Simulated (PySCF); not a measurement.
What different calculations give for BaF+ (SMILES [F][Ba+])

**Molecular properties.** Highest occupied level: -15.69 eV (CAM-B3LYP/def2-TZVPD, PySCF) [1]. Highest occupied level: -16.11 eV (M06-2X/def2-TZVPD, PySCF) [1]. Highest occupied level: -12.57 eV (PBE/def2-TZVPD, PySCF) [1]. Mean static polarisability: 20.4 bohr³ (CAM-B3LYP/def2-TZVPD, PySCF) [1]. Mean static polarisability: 20.0 bohr³ (M06-2X/def2-TZVPD, PySCF) [1]. Mean static polarisability: 22.1 bohr³ (PBE/def2-TZVPD, PySCF) [1]. Orbital gap: 10.19 eV (CAM-B3LYP/def2-TZVPD, PySCF) [1]. Orbital gap: 10.24 eV (M06-2X/def2-TZVPD, PySCF) [1]. Orbital gap: 5.92 eV (PBE/def2-TZVPD, PySCF) [1].

[1] gas phase, geometry PBE0-D3(BJ)/def2-TZVPD.

Read each number with its level of theory.
